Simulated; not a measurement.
Method: PBEsol, scalar-relativistic; collinear spin; PAW, 600 eV, Γ-centred 8×8×8 mesh, 0.05 eV Gaussian smearing. The datasets are the program's generated set soft_2.

A compound XMnSi has these computed properties.

```
Space group                                           : P-6m2 (No. 187)
Conventional cell                                     : a = 4.299 Å, b = 4.299 Å, c = 4.438 Å, α = 90.00°, β = 90.00°, γ = 120.00°
Volume                                                : 23.68 Å³/atom
Band gap                                              : zero (metallic)
Density of states at the Fermi level                  : about 1 states/(eV·atom)
Magnetic state                                        : ferromagnetic (the only order tried)
Site spin moments                                     : Mn 3.31 μB
Spin moment of the cell                               : 3.69 μB
f electrons (orthogonalised atomic orbitals)          : X 0.46
Formation energy from the elements (0 K, uncorrected) : -0.19 eV/atom
```

Sites: X on 1a, Mn on 1f, Si on 1d.

Which element is X?
A. Ac
B. Fr
C. Ra
D. Th

A. X is Ac, so the compound is AcMnSi.

The structure was built from a prototype; whether the compound forms in it isn't claimed.

Scalar-relativistic only: spin–orbit splittings of the heavy atoms' levels are missing. The run wasn't fully tested for a lower electronic state. Site moments are of spin, integrated over atomic spheres. No antiparallel order was tried.

Cost: the run behind this (3 atoms in its input, 2 SCF iterations) took 91 s of wall time on 4 threads (processor not recorded). Command: `dft run input.yaml --threads 4 --pin off --max-ram 4096MiB --backend cpu --events-out ev --progress --plain --runs-dir out`. The program was a development build.
